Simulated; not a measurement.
ZrO₂ (fluorite), relaxed with PBEsol (plane waves, PAW): a = b = c = 5.0640 Å, α = β = γ = 90.00°.

```
Property              Result
--------------------  ------
gap (eV)                3.33
ΔH_f (eV/atom)         -3.43
B₀ by P(V) fit (GPa)     255
```

Task: The same phase is relaxed and computed with PBE in the same code. What are the cell and these values now?

Result: a = b = c = 5.116 Å, α = β = γ = 90.00°.

gap (eV): 3.32
ΔH_f (eV/atom): -3.33
B₀ by P(V) fit (GPa): 236

Not the usual ambient phase: ZrO2, fluorite. All cells were relaxed under the symmetry of their starts (and spin orders); stability against distortions was not tested throughout. Rows with no word on spin ran without spin polarisation. Scalar-relativistic: spin–orbit coupling is off unless named, which matters more the heavier the elements.

Potentials: the later of the program's two PAW sets.

The program is a plane-wave DFT code.

Formation energies count from the lowest solids of the elements computed at the same level, not from gases.
